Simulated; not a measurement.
C:
```cif
data_C16
_chemical_formula_sum 'C16'
_space_group_name_H-M_alt 'C2/c'
_space_group_IT_number 15
_space_group_name_Hall '-C 2yc'
_cell_length_a 4.61089
_cell_length_b 9.14818
_cell_length_c 3.59761
_cell_angle_alpha 90.000
_cell_angle_beta 115.583
_cell_angle_gamma 90.000
loop_
_atom_site_label
_atom_site_type_symbol
_atom_site_symmetry_multiplicity
_atom_site_Wyckoff_symbol
_atom_site_fract_x
_atom_site_fract_y
_atom_site_fract_z
_atom_site_occupancy
C1 C 8 f 0.01952 0.19564 0.05150 1
C2 C 8 f 0.23793 0.33131 0.12131 1
```
(The calculation used a cell of 8 atoms; values per cell refer to that cell.)

Relaxed with PBEsol.

Q: Decompose the optical modes at the zone centre into irreducible representations, and say which are infrared and Raman allowed.

A: Point group 2/m: Γ_opt = 6Ag + 5Au + 6Bg + 4Bu. Infrared: Au, Bu. Raman: Ag, Bg.

Q: Assign frequencies (DFPT, DFT-PBEsol with PAW potentials).

A: Bu 357, Bg 544, Ag 590, Au 605, Ag 605, Bg 614, Bg 653, Bu 696, Au 720, Bg 792, Ag 835, Ag 915, Bg 917, Au 954, Bu 967, Bg 1060, Au 1078, Ag 1089, Bu 1125, Au 1313, Ag 1315 cm⁻¹.

Subscripts of B labels follow the axes of the standard setting.

The start of the workflow was typed in or built on a structure type; neither database checked (COD, Materials Project) lists it. It is not the phase usual at ambient conditions (space group No. 194, 227). The PBEsol relaxation kept the symmetry of its start. At this level the phase is mechanically unstable. The volume moved by 100 % from the start of the relaxation.

Potentials: the earlier of the program's two PAW sets. The files were generated under PBE; for other functionals the program regenerates the frozen cores, and for LDA and PBEsol the local potential too.
